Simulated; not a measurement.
AlB₂ in space group P6/mmm (No. 191; Al on 1a, B on 2d) under volume change, LDA in a plane-wave PAW code, shape and atoms relaxed at each volume.

```tsv
V (Å³/atom)	E − E(relaxed) (meV/atom)	P (GPa)
7.504	47.2	21.89
7.751	20.0	13.50
7.999	?	?
8.246	0.0	-0.01
8.493	4.3	-5.36
8.741	16.2	-10.01
8.988	?	?
```

What belongs in the gaps?


- 7.999, E − E(relaxed) (meV/atom): 4.8
- 7.999, P (GPa): 6.38
- 8.988, E − E(relaxed) (meV/atom): 34.7
- 8.988, P (GPa): -13.82

What does a third-order Birch–Murnaghan fit give for V₀, B₀ and B′?

V₀ = 8.25 Å³/atom, B₀ = 192 GPa, B′ = 4.0.

Symmetry was held in the LDA relaxation; of distortions, only those at the zone centre were tested.

Potentials: the later of the program's two PAW sets.
